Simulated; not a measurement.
Input file for the program:

Input:
```yaml
crystal:
  lattice:
    - [-2.2229764089, 2.3865816125, 3.5123232439]
    - [2.2229764089, -2.3865816125, 3.5123232439]
    - [2.2229764089, 2.3865816125, -3.5123232439]
  atoms:
    - { symbol: P, position: [0.6109470915, 0.8609470915, 0.75] }
    - { symbol: P, position: [0.8890529085, 0.6390529085, 0.25] }
    - { symbol: N, position: [0.75, 0.8944888387, 0.1444888387] }
    - { symbol: N, position: [0.25, 0.6055111613, 0.3555111613] }
    - { symbol: O, position: [0.8753109921, 0.75, 0.6253109921] }
    - { symbol: O, position: [0.6246890079, 0.25, 0.8746890079] }
kpoints:
  mp_grid: { grid: [9, 9, 9] }
hamiltonian:
  xc: r2scan
  pseudopotentials: { kind: paw }
scf:
  occupations: { method: gaussian, width: 0.01 }
relax:
  f_tol: 0.01
  max_steps: 60
  cell: { stress_tol: 0.015 }
output: { eigenvalues: true }
```

Output (shortened):

```
Pseudopotential: P, paw, valence charge 5
Pseudopotential: N, paw, valence charge 5
Pseudopotential: O, paw, valence charge 6
Functional definition: r2SCAN
Crystal: 6 atoms, lattice volume = 74.536 Å³
Basis set: ecut = 500 eV, 1885 PW (Γ), exchange–correlation on 144×144×144 points (64 copies of the dense FFT grid, shifted against one another)
Bands: 22, of which v1, the nominal top of the filled ones, is band 16 counted from 1 (15 counted from 0)
Symmetry: 4 space group operations
Space group: I212121 (ITA 24), of the structure as read, at distance tolerance 4.2e-5 Å
k-points: 125 of 729 (time reversal used)
SCF iter   1: F=—  HF=-3427.488341 eV  |F-HF|=—  |Δ(HF+E_count)|=         —  Δρ=8.26e-3  dr2=4.39e-2  dr2_τ=7.57e-1  ethr=1.77e-3  ⟨swp⟩=7.9  Hψ=18603  notcnv=0
preconditioner: auto → none
SCF iter   2: F=—  HF=-3427.621992 eV  |F-HF|=—  |Δ(HF+E_count)|=   1.34e-1  Δρ=4.98e-3  dr2=7.24e-3  dr2_τ=9.95e-4  ethr=1.37e-4  ⟨swp⟩=3.2  Hψ=6933  notcnv=0  defer=175
SCF iter   3: F=—  HF=-3427.622179 eV  |F-HF|=—  |Δ(HF+E_count)|=   1.86e-4  Δρ=1.41e-3  dr2=8.89e-4  dr2_τ=1.74e-4  ethr=2.26e-5  ⟨swp⟩=3.3  Hψ=5885  notcnv=0  defer=175
SCF iter   4: F=—  HF=-3427.622160 eV  |F-HF|=—  |Δ(HF+E_count)|=   1.82e-5  Δρ=5.73e-4  dr2=1.70e-4  dr2_τ=2.93e-5  ethr=2.78e-6  ⟨swp⟩=2.9  Hψ=5528  notcnv=0  defer=175
SCF iter   5: F=—  HF=-3427.622118 eV  |F-HF|=—  |Δ(HF+E_count)|=   4.26e-5  Δρ=1.59e-4  dr2=7.18e-6  dr2_τ=1.97e-6  ethr=5.33e-7  ⟨swp⟩=2.6  Hψ=4377  notcnv=0  defer=175
SCF iter   6: F=—  HF=-3427.622120 eV  |F-HF|=—  |Δ(HF+E_count)|=   2.50e-6  Δρ=5.22e-5  dr2=9.37e-7  dr2_τ=1.31e-7  ethr=2.24e-8  ⟨swp⟩=2.9  Hψ=4545  notcnv=0  defer=175
SCF iter   7: F=-3427.622121 eV  HF=-3427.622121 eV  |F-HF|=4.02e-8  |Δ(HF+E_count)|=   5.98e-7  Δρ=1.16e-5  dr2=2.50e-8  dr2_τ=3.98e-9  ethr=3.13e-10  ⟨swp⟩=11.7  Hψ=16336  notcnv=0
SCF 1 converged in 7 iterations: F = -3427.622121 eV  dr2 = 2.50e-8
relax step   1: F+E_penalty+E_count = -3427.62212087 eV  Δ(F+E_penalty+E_count) = +0.000e0 eV  max|allowed force component| = 4.683e-3 eV/Å  Δτ_max = 0.0000 Å  P = -0.004 GPa  Ω = 74.536 Å³  (7 SCF iters, dr2 threshold 1.00e-7 eV, accepted)
Crystal: 6 atoms, lattice volume = 74.536 Å³
iter 1 solved again at ethr=1.94e-10 eV; its pass at ethr=3.10e-3 eV (dr2=6.20e-8 eV) is discarded
SCF iter   1: F=—  HF=-3427.622121 eV  |F-HF|=—  |Δ(HF+E_count)|=         —  Δρ=1.54e-5  dr2=7.05e-8  dr2_τ=8.43e-8  ethr=1.94e-10  ⟨swp⟩=3.5  Hψ=18479  notcnv=0
preconditioner: auto → none
SCF iter   2: F=—  HF=-3427.622121 eV  |F-HF|=—  |Δ(HF+E_count)|=   4.45e-8  Δρ=7.16e-6  dr2=1.37e-8  dr2_τ=2.32e-9  ethr=1.94e-10  ⟨swp⟩=2.0  Hψ=4453  notcnv=0
SCF iter   3: F=—  HF=-3427.622121 eV  |F-HF|=—  |Δ(HF+E_count)|=   1.11e-8  Δρ=3.54e-6  dr2=4.99e-9  dr2_τ=8.24e-10  ethr=4.27e-11  ⟨swp⟩=3.0  Hψ=5409  notcnv=0
SCF iter   4: F=-3427.622121 eV  HF=-3427.622121 eV  |F-HF|=1.10e-10  |Δ(HF+E_count)|=  9.31e-10  Δρ=6.87e-7  dr2=1.35e-10  dr2_τ=2.23e-11  ethr=6.18e-12  ⟨swp⟩=7.0  Hψ=12770  notcnv=0
SCF 2 converged in 4 iterations: F = -3427.622121 eV  dr2 = 1.35e-10
relax step   2: F+E_penalty+E_count = -3427.62212137 eV  Δ(F+E_penalty+E_count) = -4.961e-7 eV  max|allowed force component| = 2.492e-3 eV/Å  Δτ_max = 0.0000 Å  P = -0.001 GPa  Ω = 74.536 Å³  energy of the carried Pulay correction = -1.587e-7 eV  (4 SCF …
Crystal: 6 atoms, lattice volume = 74.536 Å³
iter 1 solved again at ethr=3.51e-7 eV; its pass at ethr=3.10e-3 eV (dr2=1.12e-4 eV) is discarded
SCF iter   1: F=—  HF=-3427.622124 eV  |F-HF|=—  |Δ(HF+E_count)|=         —  Δρ=1.53e-6  dr2=9.11e-10  dr2_τ=1.02e-10  ethr=3.51e-7  ⟨swp⟩=4.6  Hψ=28127  notcnv=0
preconditioner: auto → none
SCF iter   2: F=—  HF=-3427.622123 eV  |F-HF|=—  |Δ(HF+E_count)|=   1.80e-6  Δρ=9.72e-7  dr2=4.84e-10  dr2_τ=1.20e-10  ethr=2.85e-12  ⟨swp⟩=5.6  Hψ=8348  notcnv=0
SCF iter   3: F=—  HF=-3427.622123 eV  |F-HF|=—  |Δ(HF+E_count)|=  6.28e-11  Δρ=5.79e-7  dr2=1.13e-10  dr2_τ=1.65e-11  ethr=1.51e-12  ⟨swp⟩=2.5  Hψ=3953  notcnv=0
SCF iter   4: F=—  HF=-3427.622123 eV  |F-HF|=—  |Δ(HF+E_count)|=  3.82e-11  Δρ=2.88e-7  dr2=3.44e-11  dr2_τ=4.31e-12  ethr=1.00e-12  ⟨swp⟩=1.7  Hψ=3416  notcnv=0
SCF iter   5: F=-3427.622123 eV  HF=-3427.622123 eV  |F-HF|=9.09e-13  |Δ(HF+E_count)|=  5.46e-12  Δρ=5.52e-8  dr2=1.95e-12  dr2_τ=2.89e-13  ethr=1.00e-12  ⟨swp⟩=8.1  Hψ=17011  notcnv=0
SCF 3 converged in 5 iterations: F = -3427.622123 eV  dr2 = 1.95e-12
relax step   3: F+E_penalty+E_count = -3427.62212252 eV  Δ(F+E_penalty+E_count) = -1.152e-6 eV  max|allowed force component| = 2.489e-3 eV/Å  Δτ_max = 0.0000 Å  P = -0.001 GPa  Ω = 74.536 Å³  stress off target by 1.44e-2 GPa  SCF on the basis re-selected at …
basis re-selected at this cell: Δ(F+E_penalty+E_count) = -1.152e-6 eV, ΔP =  0.000 GPa vs the last step
the relaxation is at rest under the 4 symmetry operations that the run kept from its start: a minimum is not shown …
SCF converged after 5 iterations
Stability not checked: this state was not tested for a lower state beside it, because too few of the mixer's solves of this state at the end of the SCF gave a …
Free energy (F): -3427.622123 eV
Harris-Foulkes:  -3427.622123 eV  (|F-HF|=9.09e-13)
Internal energy: -3427.622123 eV  (E = F + TS)
E sigma→0 (E₀):  -3427.622123 eV
Fermi energy:    7.127396 eV
--- Per-component energies (eV) ---
  E_band       = -148.819822
  E_kinetic    = 786.012311
  E_local      = -1846.503674  (includes V_loc(G=0)·N_el)
  E_nonlocal   = 245.247176
  E_hartree    = 643.900129
  E_xc         = -387.878442
  E_vxc        = -520.432427  (∫ρ·V_xc dr)
  E_paw        = -1731.898632  (= ΣΔE_a)
  E_vpaw       = -132.522954  (= ΣTr[D̂ρ^β])
  E_aug_tail   = 0.002168  (compensation charges beyond the density's cutoff)
  E_vtau       = 31.577332  (kinetic-family band-sum trace: ∫τ·v_τ [+ j·A + Jᵃ·Aᵃ] dr)
  E_ewald      = -1136.198464
  E_core_change = -0.304695  (= ΣΔE_core)
  E_smearing   =  0.000000  (= −TS)
  E_closure    = 0.000000  (closes the sum)
  Σ components = -3427.622123   (vs F -3427.622123, Δ=0.00e0)
  [band-id]    e_kinetic+e_local+e_nonlocal+2·e_hartree+e_vxc+e_vpaw+e_augmentation_tail+e_vtau = -148.819809   (vs E_band -148.819822, Δ=1.33e-5)
--- Forces (eV/Å), atoms counted from 1 ---
  atom   1  P      0.00000000     0.00000000    -0.00248945
  atom   2  P      0.00000000     0.00000000     0.00248945
  atom   3  N     -0.00006633     0.00000000     0.00000000
  atom   4  N      0.00006633     0.00000000     0.00000000
  atom   5  O      0.00000000    -0.00035876     0.00000000
  atom   6  O      0.00000000     0.00035876     0.00000000
  max |Σ_I F_I| component: 1.99e-17 eV/Å
--- Stress (GPa, compression-positive) ---
        0.012448       0.000000       0.000000
        0.000000      -0.014425       0.000000
        0.000000       0.000000      -0.002146
  P = ⅓ Tr σ = -0.0014 GPa (-0.014 kbar)
--- Band table (eV; the first three rows and the last of 125) ---
  k-point 0: bands = ["-19.4572", "-17.1851", "-13.1382", "-11.6177", "-10.0736", "-5.3602", "-4.1208", "-4.0577", "-1.1168", "-0.3372", "0.8121", "0.9572", "1.9951", "2.3145", "2.9952", "3.7608", "10.0405", "10.2629", "12.0413", "13.3018", "13.4313", "14.4294"]
  k-point 1: bands = ["-19.3975", "-17.2662", "-13.1437", "-11.8641", "-9.7233", "-5.3926", "-4.1963", "-3.8963", "-1.1550", "-0.3120", "0.7656", "0.8161", "2.0686", "2.2587", "2.9594", "3.7322", "10.2533", "10.5374", "11.7956", "13.2661", "13.3351", "14.5796"]
  k-point 2: bands = ["-19.2235", "-17.4931", "-13.1561", "-12.2832", "-9.0000", "-5.5679", "-4.1291", "-3.6729", "-1.2526", "-0.2749", "0.3915", "0.7144", "2.0300", "2.2985", "2.9613", "3.6820", "10.5767", "11.0977", "11.6975", "13.2122", "13.3420", "14.6631"]
  k-point 124: bands = ["-19.0747", "-17.3515", "-14.6334", "-11.7823", "-6.6618", "-6.3276", "-4.6514", "-2.9609", "-1.2389", "-0.4649", "-0.2803", "0.8578", "1.3807", "1.5889", "2.2464", "4.1906", "11.4392", "12.0754", "12.6858", "13.1723", "14.0423", "14.1060"]
--- Relaxed structure (2 steps of the walk, 2 accepted, 1 SCFs on fresh bases) ---
  F+E_penalty+E_count = -3427.62212252 eV   max|allowed force component| = 2.489e-3 eV/Å   (the final SCF, on the basis selected at the relaxed cell)
  cell:  # Å, volume = 74.5362 Å³
    - [-2.223076987857624, 2.38651843918685, 3.5122714161528306]
    - [2.223076987857624, -2.38651843918685, 3.5122714161528306]
    - [2.223076987857624, 2.38651843918685, -3.5122714161528306]
  atoms:
    - { symbol: P, position: [0.6109468711915632, 0.8609468711915633, 0.75] }
    - { symbol: P, position: [0.8890531288084365, 0.6390531288084366, 0.24999999999999994] }
    - { symbol: N, position: [0.7500000000000001, 0.8944830531503309, 0.1444830531503308] }
    - { symbol: N, position: [0.24999999999999997, 0.6055169468496693, 0.3555169468496692] }
    - { symbol: O, position: [0.8753108113958914, 0.7500000000000001, 0.6253108113958912] }
    - { symbol: O, position: [0.6246891886041087, 0.25, 0.8746891886041087] }
```

Cost: roughly 3 core-minutes on shared cores.

Space group I2_12_12_1. The workflow started from a Materials Project entry (that database holds measured and hypothetical structures alike); the Crystallography Open Database copy checked does not list it. Its standing as an ambient phase is unchecked. The cell was relaxed with r²SCAN under the symmetry of its start; its stability against distortions is not shown here.

Potentials: the later of the program's two PAW sets.

The program is a plane-wave DFT code.
